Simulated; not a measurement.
Input file for the program:

Input:
```yaml
crystal:
  lattice:
    - [3.9510775524, 0.0, 0.0]
    - [-1.9755387762, 3.4217335327, 0.0]
    - [0.0, 0.0, 16.67496]
  atoms:
    - { symbol: Ge, position: [0.0, 0.0, 0.33225] }
    - { symbol: Ge, position: [0.0, 0.0, 0.66775] }
    - { symbol: Sb, position: [0.3333333333, 0.6666666667, 0.11266] }
    - { symbol: Sb, position: [0.6666666667, 0.3333333333, 0.88734] }
    - { symbol: Te, position: [0.0, 0.0, 0.0] }
    - { symbol: Se, position: [0.3333333333, 0.6666666667, 0.79011] }
    - { symbol: Se, position: [0.6666666667, 0.3333333333, 0.20989] }
    - { symbol: Se, position: [0.3333333333, 0.6666666667, 0.41104] }
    - { symbol: Se, position: [0.6666666667, 0.3333333333, 0.58896] }
kpoints:
  mp_grid: { grid: [7, 7, 2] }
hamiltonian:
  xc: r2scan
  dispersion: d4
  pseudopotentials: { paw: { folder: ./paw }, kind: paw }
scf:
  occupations: { method: gaussian, width: 0.05 }
relax:
  f_tol: 0.02
  max_steps: 150
  cell: {}
output: { eigenvalues: true }
```

Output (shortened):

```
Pseudopotential: Ge, paw, valence charge 14
Pseudopotential: Sb, paw, valence charge 15
Pseudopotential: Te, paw, valence charge 16
Pseudopotential: Se, paw, valence charge 16
Functional definition: r2SCAN
Crystal: 9 atoms, lattice volume = 225.438 Å³
Basis set: ecut = 500 eV, 5683 PW (Γ), exchange–correlation on 120×120×500 points (64 copies of the dense FFT grid, shifted against one another)
Bands: 83, of which v1, the nominal top of the filled ones, is band 69 counted from 1 (68 counted from 0)
Symmetry: 12 space group operations
Space group: P-3m1 (ITA 164), of the structure as read, at distance tolerance 6.1e-5 Å
k-points: 16 of 98
SCF 1 converged in 10 iterations: F = -50513.842842 eV  dr2 = 6.85e-8
relax step   1: F+E_penalty+E_count = -50513.84284185 eV  Δ(F+E_penalty+E_count) = +0.000e0 eV  max|allowed force component| = 1.525e0 eV/Å  Δτ_max = 0.0000 Å  P = +3.868 GPa  Ω = 225.438 Å³  (10 SCF iters, dr2 threshold 1.00e-7 eV, accepted)
Crystal: 9 atoms, lattice volume = 240.064 Å³
Basis set: ecut = 500 eV, 6153 PW (Γ), exchange–correlation on 120×120×500 points (64 copies of the dense FFT grid, shifted against one another)
SCF 2 converged in 9 iterations: F = -50514.227525 eV  dr2 = 2.51e-7
relax step   2: F+E_penalty+E_count = -50514.22752476 eV  Δ(F+E_penalty+E_count) = -3.847e-1 eV  max|allowed force component| = 5.907e-1 eV/Å  Δτ_max = 0.1949 Å  P = +0.180 GPa  Ω = 240.064 Å³  energy of the carried Pulay correction = -1.156e-3 eV  (9 SCF …
Crystal: 9 atoms, lattice volume = 236.623 Å³
Basis set: ecut = 500 eV, 6045 PW (Γ), exchange–correlation on 120×120×500 points (64 copies of the dense FFT grid, shifted against one another)
SCF 3 converged in 8 iterations: F = -50514.271064 eV  dr2 = 3.02e-7
relax step   3: F+E_penalty+E_count = -50514.27106420 eV  Δ(F+E_penalty+E_count) = -4.354e-2 eV  max|allowed force component| = 1.773e-1 eV/Å  Δτ_max = 0.1901 Å  P = -0.451 GPa  Ω = 236.623 Å³  energy of the carried Pulay correction = -8.910e-4 eV  (8 SCF …
Crystal: 9 atoms, lattice volume = 238.353 Å³
Basis set: ecut = 500 eV, 6081 PW (Γ), exchange–correlation on 120×120×500 points (64 copies of the dense FFT grid, shifted against one another)
SCF 4 converged in 8 iterations: F = -50514.283119 eV  dr2 = 1.21e-7
relax step   4: F+E_penalty+E_count = -50514.28311865 eV  Δ(F+E_penalty+E_count) = -1.205e-2 eV  max|allowed force component| = 2.872e-2 eV/Å  Δτ_max = 0.1111 Å  P = -0.185 GPa  Ω = 238.353 Å³  energy of the carried Pulay correction = -1.025e-3 eV  (8 SCF …
Crystal: 9 atoms, lattice volume = 237.665 Å³
SCF 5 converged in 7 iterations: F = -50514.284064 eV  dr2 = 4.95e-8
relax step   5: F+E_penalty+E_count = -50514.28406421 eV  Δ(F+E_penalty+E_count) = -9.456e-4 eV  max|allowed force component| = 3.773e-2 eV/Å  Δτ_max = 0.0206 Å  P = -0.030 GPa  Ω = 237.665 Å³  energy of the carried Pulay correction = -9.718e-4 eV  (7 SCF …
Crystal: 9 atoms, lattice volume = 237.259 Å³
SCF 6 converged in 8 iterations: F = -50514.284850 eV  dr2 = 3.52e-9
relax step   6: F+E_penalty+E_count = -50514.28484997 eV  Δ(F+E_penalty+E_count) = -7.858e-4 eV  max|allowed force component| = 8.406e-3 eV/Å  Δτ_max = 0.0134 Å  P = -0.038 GPa  Ω = 237.259 Å³  energy of the carried Pulay correction = -9.404e-4 eV  (8 SCF …
Crystal: 9 atoms, lattice volume = 237.259 Å³
Basis set: ecut = 500 eV, 6081 PW (Γ), exchange–correlation on 120×120×512 points (64 copies of the dense FFT grid, shifted against one another)
SCF 7 converged in 7 iterations: F = -50514.285888 eV  dr2 = 2.08e-11
relax step   7: F+E_penalty+E_count = -50514.28588782 eV  Δ(F+E_penalty+E_count) = -1.038e-3 eV  max|allowed force component| = 8.340e-3 eV/Å  Δτ_max = 0.0000 Å  P = -0.035 GPa  Ω = 237.259 Å³  stress off target by 3.78e-2 GPa  SCF on the basis re-selected at …
SCF converged after 7 iterations
Free energy (F): -50514.285888 eV
Harris-Foulkes:  -50514.285888 eV  (|F-HF|=1.46e-11)
Internal energy: -50514.284193 eV  (E = F + TS)
E sigma→0 (E₀):  -50514.285040 eV
Entropy (-TS):   -0.001695 eV (-0.188 meV/atom)
Fermi energy:    9.049841 eV
--- Per-component energies (eV) ---
  E_band       = -2548.966976
  E_kinetic    = 1117.284565
  E_local      = -19740.324801  (includes V_loc(G=0)·N_el)
  E_nonlocal   = -147.008493
  E_hartree    = 9761.219858
  E_xc         = -751.131023
  E_vxc        = -826.802603  (∫ρ·V_xc dr)
  E_paw        = -26430.194797  (= ΣΔE_a)
  E_vpaw       = -2519.473645  (= ΣTr[D̂ρ^β])
  E_aug_tail   = 0.000081  (compensation charges beyond the density's cutoff)
  E_vtau       = 44.918264  (kinetic-family band-sum trace: ∫τ·v_τ [+ j·A + Jᵃ·Aᵃ] dr)
  E_ewald      = -14314.849791
  E_disp       = -1.346217  (pairwise vdW)
  E_core_change = -7.933574  (= ΣΔE_core)
  E_smearing   = -0.001695  (= −TS)
  E_closure    = 0.000000  (closes the sum)
  Σ components = -50514.285888   (vs F -50514.285888, Δ=0.00e0)
--- Forces (eV/Å), atoms counted from 1 ---
  atom   1  Ge     0.00000000     0.00000000     0.00141489
  atom   2  Ge     0.00000000     0.00000000    -0.00141489
  atom   3  Sb     0.00000000     0.00000000    -0.00280858
  atom   4  Sb     0.00000000     0.00000000     0.00280858
  atom   5  Te     0.00000000     0.00000000     0.00000000
  atom   6  Se     0.00000000     0.00000000    -0.00834002
  atom   7  Se     0.00000000     0.00000000     0.00834002
  atom   8  Se     0.00000000     0.00000000    -0.00212093
  atom   9  Se     0.00000000     0.00000000     0.00212093
  max |Σ_I F_I| component: 5.55e-17 eV/Å
--- Stress (GPa, compression-positive) ---
       -0.033812       0.000000       0.000000
        0.000000      -0.033812       0.000000
        0.000000       0.000000      -0.037844
  P = ⅓ Tr σ = -0.0352 GPa (-0.352 kbar)
--- Band table (eV; the first three rows and the last of 16) ---
  k-point 0: bands = ["-40.5129", "-40.5129", "-40.5129", "-40.5129", "-40.5072", "-40.5072", "-40.5072", "-40.5072", "-40.5038", "-40.5038", "-39.7564", "-39.7564", "-39.7564", "-39.7564", "-39.7115", "-39.7115", "-39.7111", "-39.7111", "-39.6949", …
  k-point 1: bands = ["-40.5129", "-40.5129", "-40.5129", "-40.5129", "-40.5072", "-40.5072", "-40.5072", "-40.5072", "-40.5038", "-40.5038", "-39.7564", "-39.7564", "-39.7564", "-39.7564", "-39.7115", "-39.7115", "-39.7111", "-39.7111", "-39.6949", …
  k-point 2: bands = ["-40.5129", "-40.5129", "-40.5128", "-40.5128", "-40.5072", "-40.5072", "-40.5072", "-40.5072", "-40.5037", "-40.5037", "-39.7564", "-39.7564", "-39.7564", "-39.7563", "-39.7115", "-39.7115", "-39.7112", "-39.7111", "-39.6949", …
  k-point 15: bands = ["-40.5127", "-40.5127", "-40.5126", "-40.5126", "-40.5072", "-40.5072", "-40.5072", "-40.5072", "-40.5036", "-40.5036", "-39.7563", "-39.7562", "-39.7561", "-39.7561", "-39.7116", "-39.7114", "-39.7113", "-39.7111", "-39.6947", …
--- Relaxed structure (6 steps of the walk, 6 accepted, 1 SCFs on fresh bases) ---
  F+E_penalty+E_count = -50514.28588782 eV   max|allowed force component| = 8.340e-3 eV/Å   (the final SCF, on the basis selected at the relaxed cell)
  cell:  # Å, volume = 237.2590 Å³
    - [3.995531313691701, 0.0, 2.0463230423205468e-17]
    - [-1.9977656568458504, 3.460231619273224, -5.1158076058013655e-18]
    - [8.636214912322009e-17, 2.4930605022042892e-17, 17.161014013591636]
  atoms:
    - { symbol: Ge, position: [6.5288948981834395e-18, 1.8653985423381163e-18, 0.34259341721908176] }
    - { symbol: Ge, position: [-6.528894898183446e-18, -1.865398542338118e-18, 0.6574065827809182] }
    - { symbol: Sb, position: [0.33333333333333326, 0.6666666666666665, 0.12329336031969063] }
    - { symbol: Sb, position: [0.6666666666666665, 0.33333333333333326, 0.8767066396803094] }
    - { symbol: Te, position: [0.0, 0.0, 3.1787446292966084e-19] }
    - { symbol: Se, position: [0.33333333333333326, 0.6666666666666665, 0.7850429267981008] }
    - { symbol: Se, position: [0.6666666666666665, 0.33333333333333326, 0.21495707320189913] }
    - { symbol: Se, position: [0.33333333333333326, 0.6666666666666665, 0.41521379563066607] }
    - { symbol: Se, position: [0.6666666666666665, 0.33333333333333326, 0.5847862043693342] }
```

Cost: roughly 4 core-minutes on shared cores.

The start of the workflow was typed in or built on a structure type; neither database checked (COD, Materials Project) lists it. Whether it is the stable phase at ambient conditions was not checked. Symmetry was held in the r²SCAN+D4 relaxation; whether a distortion lowers the energy is not shown. Spin–orbit coupling is left out wherever it is not named.

Potentials: the earlier of the program's two PAW sets. The files were generated under PBE; for other functionals the program regenerates the frozen cores, and for LDA and PBEsol the local potential too.

The program is a plane-wave DFT code.
